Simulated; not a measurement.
A starting guess for Sn₂Pt:

```xyz
6
Lattice="0.0000 4.1890 4.1890 4.1890 0.0000 4.1890 4.1890 4.1890 0.0000" Properties=species:S:1:pos:R:3 pbc="T T T"
Sn     5.2362     5.2362     5.2362
Sn     5.2362     3.1417     3.1417
Sn     3.1417     5.2362     3.1417
Sn     3.1417     3.1417     5.2362
Pt     2.0945     2.0945     2.0945
Pt     0.0000     0.0000     0.0000
```

Task: What pressure does the unnamed program at the PBEsol level (PAW) find here?

Result: -4.2 GPa.

Task: Cell and atoms are relaxed under the start's symmetry. What changes?

Result: The volume shrinks by 6.1 % and the energy changes by -21 meV/atom; space group Fd-3m. Structure at the end of this first relaxation, on a coarse k-mesh:
```xyz
6
Lattice="0.0000 4.1018 4.1018 4.1018 0.0000 4.1018 4.1018 4.1018 0.0000" Properties=species:S:1:pos:R:3 pbc="T T T"
Sn     5.1272     5.1272     5.1272
Sn     5.1272     3.0763     3.0763
Sn     3.0763     5.1272     3.0763
Sn     3.0763     3.0763     5.1272
Pt     2.0509     2.0509     2.0509
Pt     0.0000     0.0000     0.0000
```

A made-up cell: these elements were put on the sites of a structure type; neither database checked (COD, Materials Project) lists it. COD files the formula under space group No. 225, so this cell is another polymorph or a model. Its standing as an ambient phase is unchecked. Symmetry was held in the PBEsol relaxation; its stability against distortions is not shown here. The run is not spin-polarised. Scalar-relativistic: spin–orbit coupling is off unless named, which matters more the heavier the elements.

Potentials: the earlier of the program's two PAW sets. The files were generated under PBE; for other functionals the program regenerates the frozen cores, and for LDA and PBEsol the local potential too.
